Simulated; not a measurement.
# Energy ranking of Mn3Cu structures

All numbers below come from an electronic-structure code, DFT PBE, scalar-relativistic, plane waves, PAW. All cells share a 420 eV cutoff and Γ-centred k meshes spaced at most about 0.3 Å⁻¹ (about 0.25 or finer for metals, 2π included). Spin is collinear.

The zero of energy is the elements' standard structures at the same level; no fitted shifts are applied.

All energies are static (0 K, no zero-point motion). The comparison covers the computed candidates alone. The k mesh leaves some 4 meV/atom of noise in the energy of each metallic cell. Another magnetic order may lie lower.

Invented guesses were relaxed alike, and ends that match in structure, energy and magnetic state were merged. ΔE counts from the first row. Coordination counts all near atoms (those within 1.25 times the shortest distance at each site). The ends were matched against large subsets of the Crystallography Open Database and the Materials Project, so a missing match doesn't prove that a structure is unreported.

```tsv
#	reached from	type and space group	atoms	Å³/atom	coordination	ΔE (meV/atom)	gap on mesh (eV)	moments	in databases
1	Cu/Mn ordered on a cell of I	P4/mmm (No. 123)	4	12.0	Mn 12, Cu 12	0	0.00	opposed, unequal moments (Mn +2.2, Mn -2.7 μB)	no match
2	Mn and Cu ordered on hcp sites	P-6m2 (No. 187)	4	11.2	Mn 12, Cu 12	12	0.00	opposed, unequal moments (Mn +1.1, Mn -0.7 μB)	no match
3	Mn and Cu ordered on fcc sites	P4/mmm (No. 123)	4	12.0	Mn 12, Cu 12	18	0.00	opposed, unequal moments (Mn +2.4, Cu +0.1, Mn -1.8 μB)	no match
```

The lowest: Space group P4/mmm (No. 123), tetragonal, a = 3.643 Å, c = 3.603 Å. Mn on a site of symmetry mmm has 4 Cu at 2.56 Å and 8 Mn at 2.56–2.58 Å; Cu has 12 Mn at 2.56–2.58 Å; Mn on a site of symmetry 4/mmm has 8 Mn at 2.56 Å and 4 Cu at 2.58 Å. Its energy over the elements is +0.15 eV/atom. The separate elements lie lower, so it is unstable against them. An observed structure of this formula, if there is one, may be missing.

```cif
data_structure
_symmetry_space_group_name_H-M 'P4/mmm'
_symmetry_Int_Tables_number 123
_cell_length_a 3.6429
_cell_length_b 3.6429
_cell_length_c 3.6033
_cell_angle_alpha 90.000
_cell_angle_beta 90.000
_cell_angle_gamma 90.000
_cell_volume 47.82
loop_
_atom_site_label
_atom_site_type_symbol
_atom_site_symmetry_multiplicity
_atom_site_Wyckoff_symbol
_atom_site_fract_x
_atom_site_fract_y
_atom_site_fract_z
_atom_site_occupancy
Mn1 Mn 2 e 0.00000 0.50000 0.50000 1
Cu1 Cu 1 c 0.50000 0.50000 0.00000 1
Mn2 Mn 1 a 0.00000 0.00000 0.00000 1
```

The second: Space group P-6m2 (No. 187), hexagonal, a = 2.500 Å, c = 8.292 Å. Mn on a site of symmetry 3m has 9 Mn at 2.44–2.50 Å and 3 Cu at 2.61 Å; Cu has 6 Cu at 2.50 Å and 6 Mn at 2.61 Å; Mn on a site of symmetry -6m2 has 12 Mn at 2.44–2.50 Å. Counting all near atoms, the first and the second both have Mn 12, Cu 12. Cells relaxed within their symmetry can be saddle points.

```xyz
4
Lattice="2.5000 0.0000 0.0000 -1.2500 2.1650 0.0000 0.0000 0.0000 8.2917" Properties=species:S:1:pos:R:3 pbc="T T T"
Mn    0.0000    1.4434    2.1749
Mn    0.0000    1.4434    6.1167
Cu    0.0000    0.0000    0.0000
Mn    0.0000    0.0000    4.1458
```

Some structure types and database cells were kept out of the candidates from the start, so a known form may be missing.
